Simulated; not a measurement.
A run. Input:

Input:
```yaml
crystal:
  lattice:
    - [-1.6810059602, 1.6810059602, 1.6810059602]
    - [1.6810059602, -1.6810059602, 1.6810059602]
    - [1.6810059602, 1.6810059602, -1.6810059602]
  atoms:
    - { symbol: Li, position: [0.0, 0.0, 0.0] }
kpoints:
  mp_grid: { grid: [17, 17, 17] }
  band_path:
    path:
      - [[0.0, 0.0, 0.0], [0.5, -0.5, 0.5], [0.0, 0.0, 0.5], [0.0, 0.0, 0.0], [0.25, 0.25, 0.25], [0.5, -0.5, 0.5]]  # Γ-H-N-Γ-P-H
      - [[0.25, 0.25, 0.25], [0.0, 0.0, 0.5]]  # P-N
    npoints: 18
basis: { xc_grid: 2 }
hamiltonian:
  xc: lda
  pseudopotentials: { kind: paw }
scf:
  n_extra_bands: 8
  convergence: { dr2_threshold: 0.0000000001 }
  occupations: { method: gaussian, width: 0.1 }
checkpoint: { write: metal.run }
output:
  forces: true
  stress: true
  eigenvalues: true
  cutoff_correction: 700 eV
  dos:
    e_range: [-15.0, 12.0]
    de: 0.05
    nscf_kmesh: { grid: [26, 26, 26] }
    projected: { site_lists: { cell: [Li] } }
```

Output (shortened):

```
Pseudopotential: Li, paw, valence charge 3
Functional definition: SPW92
Crystal: 1 atoms, lattice volume = 19.001 Å³
Basis set: ecut = 420 eV, 369 PW (Γ), exchange–correlation on 40×40×40 points (8 copies of the dense FFT grid, shifted against one another)
Bands: 10, of which v1, the nominal top of the filled ones, is band 2 counted from 1 (1 counted from 0)
Symmetry: 48 space group operations
Space group: Im-3m (ITA 229), of the structure as read, at distance tolerance 2.7e-5 Å
k-points: 165 of 4913
SCF iter   1: F=—  HF=-201.644423 eV  |F-HF|=—  |Δ(HF+E_count)|=         —  Δρ=4.53e-3  dr2=1.06e-3  ethr=1.77e-3  ⟨swp⟩=4.0  Hψ=9487  notcnv=0  defer=156
preconditioner: auto → none
SCF iter   2: F=—  HF=-201.640701 eV  |F-HF|=—  |Δ(HF+E_count)|=   3.72e-3  Δρ=1.77e-3  dr2=1.57e-4  ethr=3.52e-5  ⟨swp⟩=2.0  Hψ=3489  notcnv=0  defer=222
SCF iter   3: F=—  HF=-201.640076 eV  |F-HF|=—  |Δ(HF+E_count)|=   6.24e-4  Δρ=6.86e-5  dr2=1.05e-6  ethr=5.25e-6  ⟨swp⟩=2.0  Hψ=1468  notcnv=0  defer=222
SCF iter   4: F=—  HF=-201.640077 eV  |F-HF|=—  |Δ(HF+E_count)|=   7.46e-7  Δρ=4.21e-6  dr2=3.24e-9  ethr=3.49e-8  ⟨swp⟩=1.0  Hψ=1192  notcnv=0  defer=222
iter 5 did not close the SCF: its close was put off for the readings that it lacked (scf_convergence_deferred on its scf_iter line)
SCF iter   5: F=-201.640077 eV  HF=-201.640077 eV  |F-HF|=1.36e-12  |Δ(HF+E_count)|=   1.62e-9  Δρ=1.05e-7  dr2=1.01e-12  ethr=1.08e-10  ⟨swp⟩=1.3  Hψ=1246  notcnv=0  defer=222
SCF iter   6: F=-201.640077 eV  HF=-201.640077 eV  |F-HF|=5.68e-14  |Δ(HF+E_count)|=  2.47e-12  Δρ=2.57e-9  dr2=3.98e-16  ethr=1.00e-12  ⟨swp⟩=4.8  Hψ=6631  notcnv=0
SCF 1 converged in 6 iterations: F = -201.640077 eV  dr2 = 3.98e-16
NSCF: frozen V_eff on 110 k-points
NSCF: frozen V_eff on 511 k-points
SCF converged after 6 iterations
Free energy (F): -201.640077 eV
Harris-Foulkes:  -201.640077 eV  (|F-HF|=5.68e-14)
Internal energy: -201.637248 eV  (E = F + TS)
E sigma→0 (E₀):  -201.638663 eV
Entropy (-TS):   -0.002829 eV (-2.829 meV/atom)
Estimated correction to a cutoff of 700 eV: -0.000239 eV
Fermi energy:    1.141052 eV
--- Per-component energies (eV) ---
  E_band       = -88.998380
  E_kinetic    = 21.388526
  E_local      = -129.770467  (includes V_loc(G=0)·N_el)
  E_nonlocal   = -33.060223
  E_hartree    = 38.360139
  E_xc         = -9.941225
  E_vxc        = -12.954695  (∫ρ·V_xc dr)
  E_paw        = -18.472539  (= ΣΔE_a)
  E_vpaw       = -11.321828  (= ΣTr[D̂ρ^β])
  E_aug_tail   = 0.000030  (compensation charges beyond the density's cutoff)
  E_ewald      = -70.141489
  E_smearing   = -0.002829  (= −TS)
  E_closure    =  0.000000  (closes the sum)
  Σ components = -201.640077   (vs F -201.640077, Δ=0.00e0)
  [band-id]    e_kinetic+e_local+e_nonlocal+2·e_hartree+e_vxc+e_vpaw+e_augmentation_tail = -88.998380   (vs E_band -88.998380, Δ=1.54e-7)
--- Forces (eV/Å), atoms counted from 1 ---
  atom   1  Li     0.00000000     0.00000000     0.00000000
  max |Σ_I F_I| component: 0.0 eV/Å
--- Stress (GPa, compression-positive) ---
        0.012637       0.000000       0.000000
        0.000000       0.012637       0.000000
        0.000000       0.000000       0.012637
  P = ⅓ Tr σ = 0.0126 GPa (0.126 kbar)
--- Band table (eV; the first three rows and the last of 165) ---
  k-point 0: bands = ["-44.3877", "-2.4721", "16.1261", "16.1261", "16.1261", "21.2860", "21.2860", "21.2860", "22.3405", "22.3405"]
  k-point 1: bands = ["-44.3868", "-2.4064", "15.6906", "15.7860", "16.0125", "20.2054", "20.3812", "21.6398", "21.8047", "21.9245"]
  k-point 2: bands = ["-44.3841", "-2.2090", "14.3876", "15.0319", "15.6872", "19.1095", "19.1705", "21.1988", "22.4894", "23.0945"]
  k-point 164: bands = ["-44.3417", "6.2706", "6.8197", "6.8197", "9.2994", "9.8269", "15.5344", "30.4734", "30.4734", "31.1090"]
```

Cost: roughly 8 core-seconds on shared cores.

The LDA relaxation kept the symmetry of its start.

Potentials: the later of the program's two PAW sets.

The program is a plane-wave DFT code.
